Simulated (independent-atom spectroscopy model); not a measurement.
Microprobe k-ratios of KEuYWO₆

Material: KEuYWO₆, density 6.321 g/cm³ (from a DFT-relaxed cell). Simulated microprobe data: single-scattering Monte Carlo (8000 tracks, Dirac elastic cross sections, Joy-Luo stopping), k-ratios against notional pure-element standards, absorption on the way out, no fluorescence or Coster-Kronig feeding. H to Be give no line. Absorption of lines under 1 keV comes from tables that are poor there, so their k-ratios are uncertain by tens of per cent; lines near an edge of the matrix are ill-defined too.

Beam 20 keV at normal incidence, take-off angle 40°.

```csv
line,mass share (%),k-ratio,k / mass fraction,escaping fraction,mean depth (nm)
K Kα,7.0,0.0579,0.83,0.69,420
Eu Lα,27.1,0.242,0.89,0.91,370
Y Lα,15.9,0.0932,0.59,0.43,450
W Lα,32.8,0.275,0.84,0.94,320
O Kα,17.1,0.0520,0.30,0.13,480
```

Run: 0.66 s of CPU time on 1 thread of Intel(R) Xeon(R) Processor @ 2.60GHz (shared host), peak memory 0.87 GiB. The time includes the standards where they had not yet been cached.
